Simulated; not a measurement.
Sr3CoN3: a ladder of calculations

Cell of run 1: a computed structure from the Materials Project (it need not be an observed phase), atoms as given.

```xyz
14
Lattice="7.5925 0.0000 0.0000 -3.7962 6.5753 0.0000 0.0000 0.0000 5.2777" Properties=species:S:1:pos:R:3 pbc="T T T"
Sr    4.5345    4.1952    1.3194
Sr    5.1621    0.5506    1.3194
Sr    1.6920    1.8294    1.3194
Sr   -0.7383    2.3800    3.9582
Sr   -1.3659    6.0246    3.9582
Sr    2.1042    4.7459    3.9582
Co    3.7962    2.1918    3.9582
Co    0.0000    4.3835    1.3194
N     4.5348    3.7924    3.9582
N     4.8131    0.7518    3.9582
N     2.0407    2.0311    3.9582
N    -0.7386    2.7829    1.3194
N    -1.0169    5.8235    1.3194
N     1.7555    4.5442    1.3194
```

Atom numbers follow the list; atoms alike are taken as one site, whose name carries the number of the first.

Relaxed positions (PBE, cell held):

```
CELL_PARAMETERS angstrom
7.59246 0.00000 0.00000
-3.79623 6.57527 0.00000
0.00000 0.00000 5.27765
ATOMIC_POSITIONS crystal
Sr 0.91609 0.63860 0.25000
Sr 0.72251 0.08391 0.25000
Sr 0.36140 0.27749 0.25000
Sr 0.08391 0.36140 0.75000
Sr 0.27749 0.91609 0.75000
Sr 0.63860 0.72251 0.75000
Co 0.66667 0.33333 0.75000
Co 0.33333 0.66667 0.25000
N 0.88500 0.57517 0.75000
N 0.69017 0.11500 0.75000
N 0.42483 0.30983 0.75000
N 0.11500 0.42483 0.25000
N 0.30983 0.88500 0.25000
N 0.57517 0.69017 0.25000
```

All runs are DFT with the program (plane waves and PAW, scalar-relativistic unless spin–orbit coupling is named, Γ-centred meshes, Fermi–Dirac smearing where given) in this cell. Start moments of run 1 as typed (μB): 4 on each Co, none on the rest. Antiparallel start moments (μB): 0 0 0 0 0 0 -4 4 0 0 0 0 0 0 by atom.

Run 1: PBE, parallel start moments, atoms as given; 420 eV, 5×5×6 k-points, smearing 0.05 eV.
Run 2: PBE, parallel start moments, atoms relaxed; 420 eV, 5×5×6 k-points, smearing 0.05 eV.
Run 3: r2SCAN, parallel start moments, at the relaxed atoms; 500 eV, 5×5×6 k-points, smearing 0.05 eV.
Run 4: PBE+U, antiparallel start moments, at the relaxed atoms; 420 eV, 5×5×6 k-points, smearing 0.05 eV (U = 3.4 eV on Co d).

```
run  Sr V_zz (η)   Co V_zz (η)    N V_zz (η)  absolute moment (μB)
  1  8.29 (0.11)  -9.74 (0.00)  -1.47 (0.84)                   3.1
  2            ?             ?             ?                     ?
  3  8.89 (0.19)   9.42 (0.00)  -1.29 (0.79)                   7.3
  4  9.33 (0.15)   9.08 (0.00)  -1.12 (0.27)                   7.5
```

V_zz in 10²¹ V/m².

Task: Estimate the row of run 2.

Result: Sr: 8.12 (0.10); Co: -9.98 (0.00); N: -1.48 (0.80); absolute moment (μB): 3.0. It lies nearest to run 1, from whose tensors on these sites it differs by 0.23 at most (largest principal value of the difference, on Co). Taken one at a time, the functional (r2SCAN with its higher cutoff) moves the tensors on these sites by up to 19.39 (largest principal value of the change, on Co), the positions of the atoms (as given or relaxed) by 0.23 (Co). On some sites the largest principal value moves to another axis from run to run, and the sign of V_zz can flip with it. On Sr V_xx and V_yy change places between runs (or their axes turn by over 50°), so η hides a larger change. The absolute moment differs between the runs, so they don't all stand in one spin state.

Without spin–orbit coupling (the program notes it for Sr) the gradients can shift by some per cent, and by up to a factor of two, as the program warns. Semilocal functionals can leave a metal where correlation in the d or f shell opens a gap in the real compound, and that would change the values at and beside Co. With these PAW files V_zz is typically within 2 to 3 % of all-electron values, but misses above 10 % occur on Co. The magnetic order is the one that the run reached from its start moments, not necessarily the measured one (the real compound may not order at all). The magnetic order is the one that the run reached from its start moments, not necessarily the measured one. Semilocal functionals make gaps too small and can close them, so the real compound need not be a metal. For runs 1, 2, 3: All moments are parallel here, as the start or the cell imposes; many such compounds order antiparallel, where fields and spin densities carried over to other atoms largely cancel. In run 3 the program didn't check the stability of the electronic state in full, so a lower one may lie near. In runs 1, 2, 3, 4 there is no gap above 0.1 eV, so the gradients can move by 10 % or more with the k-mesh. In runs 3, 4 the atoms aren't at the calculated equilibrium (largest force 0.85, 1.6 eV/Å). Runs 1, 2: The run lost most of its start moments on Co; a state with other moments may lie lower.

Time and hardware: 4 timed runs behind this (inputs of 14 atoms) took 3.6 to 9.8 min of wall time each, on one thread of Intel Xeon at 2.5 GHz (Skylake/Cascade Lake). Launch command: `dft run input.yaml --threads 1 --pin off --max-ram 3072MiB --backend cpu --events-out ev --progress --plain --runs-dir out`. The hosts were shared, and the program was a development build.
